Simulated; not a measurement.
## From the elastic tensor of Ti3Ag at 6 GPa (stress–strain coefficients) to moduli and sound speeds

Method: DFT PBEsol, scalar-relativistic, plane waves, PAW. Plane waves to 420 eV; Γ-centred k mesh 10×10×10; Fermi-Dirac smearing of 0.15 eV. No spin polarisation.

The structure is cubic, space group Pm-3m (No. 221). Conventional cell: a = 3.984 Å, b = 3.984 Å, c = 3.984 Å, α = 90.00°, β = 90.00°, γ = 90.00°. Ti (site symmetry 4/mmm) is surrounded by 8 Ti at 2.82 Å and 4 Ag at 2.82 Å. Around Ag (site symmetry m-3m) lie 12 Ti at 2.82 Å.

In a metal, frequencies and elastic constants depend on the k mesh and the smearing, soft modes and shear constants most. Other phases may be more stable at this pressure.

Relaxed-ion constants (GPa, on the Cartesian axes of the calculation):
```
178.0 133.4 133.4   0.0   0.0   0.0
133.4 178.0 133.4   0.0   0.0   0.0
133.4 133.4 178.0   0.0   0.0   0.0
  0.0   0.0   0.0  48.8   0.0   0.0
  0.0   0.0   0.0   0.0  48.8   0.0
  0.0   0.0   0.0   0.0   0.0  48.8
```

Density 6.606 g/cm³; 4 atoms in 63.21 Å³.

The values that follow are for a polycrystal of randomly turned grains, by Hill's mean where one number stands.

| Quantity | Value |
| --- | --- |
| Bulk modulus, Voigt / Reuss / Hill | 148.3 / 148.3 / 148.3 GPa |
| Shear modulus, Voigt / Reuss / Hill | 38.2 / 33.1 / 35.6 GPa |
| Young's modulus | 99 GPa |
| Poisson ratio | 0.389 |
| Pugh ratio B/G | 4.16 |
| Universal anisotropy index | 0.78 |
| Longitudinal and transverse sound speeds | 5444 and 2322 m/s |
| Debye temperature from the mean sound speed | 311 K |

Timing: a run of the PBEsol elastic-constant calculation behind this (4 atoms in its input) took 4.4 min (wall time) on one thread of Arm Neoverse V1, with a peak memory of 0.8 GiB. Launch command: `dft run input.yaml --threads 1 --pin off --max-ram 3072MiB --backend cpu --events-out ev --progress --plain --runs-dir out`. The host was shared, and the program was a development build.
